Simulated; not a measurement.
How far is this HgBr from the hull?

All numbers below come from DFT PBE, scalar-relativistic, plane waves, PAW. All cells share a 420 eV cutoff and Γ-centred k meshes spaced at most about 0.3 Å⁻¹ (2π included). No spin polarisation.

Energies over the elements count from the elements' standard structures at the same level, with no fitted energy shifts. The references include crystalline Br and crystalline Hg.

All energies are static (0 K, no zero-point motion). Weakly bound directions are ill-defined at this level, which has no dispersion term (R-3m, I4/mmm), and this can change margins and order among such cells. Spin–orbit coupling, which can matter for Hg, is left out. The reference form of Br is held partly by dispersion forces, which this level lacks.

The competitors are the elements and 3 reference phases of this chemical system (from databases or known types: HgBr, HgBr2, HgBr3), relaxed at the same level; other known phases may be missing.

The candidate was reached from: close-packed anion layers stacked AA, repeated with a shift to B.

```
Hg Br
1.0
     2.05890    1.18871   11.84289
    -2.05890    1.18871   11.84289
     0.00000   -2.37741   11.84289
Hg Br
2 2
Direct
  0.00000 0.00000 0.00000
  0.50000 0.50000 0.50000
  0.87821 0.87821 0.87821
  0.12179 0.12179 0.12179
```

Question: Where does it stand against these competitors?

Answer: Not the lowest form: another structure of the same formula lies lower. Its formation energy is -0.303 eV/atom. The lowest competing phase at this composition is this:

| phase | space group | source | share of atoms | ΔE_f (eV/atom) |
| --- | --- | --- | --- | --- |
| HgBr | I4/mmm (No. 139) | Materials Project | 1.0000 | -0.439 |

The candidate lies 136 meV/atom above this phase. The candidate matches no cell in the subsets of the Crystallography Open Database and the Materials Project at hand. It is metastable at best. Whether it is a true minimum wasn't tested by phonons.
